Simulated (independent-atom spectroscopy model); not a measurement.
Ion backscattering of CdGeAsP

Material: CdGeAsP, density 4.903 g/cm³ (from a DFT-relaxed cell). Simulated ion backscattering from a thin film (Rutherford cross sections with L'Ecuyer screening, mean atomic weights, no energy loss or resonances); ideal resolution, and atoms about as light as the ion give no peak.

Conditions: 0.2 MeV ¹H ions, scattering angle 170°.

```
energy (keV)  assignment  relative intensity  kinematic factor  cross section (b/sr)
       175.8           P                10.1            0.8789                  7.32
       189.3          Ge                45.3            0.9464                  32.8
       189.6          As                48.1            0.9480                  34.9
       193.0          Cd               100.0            0.9651                  72.5
```
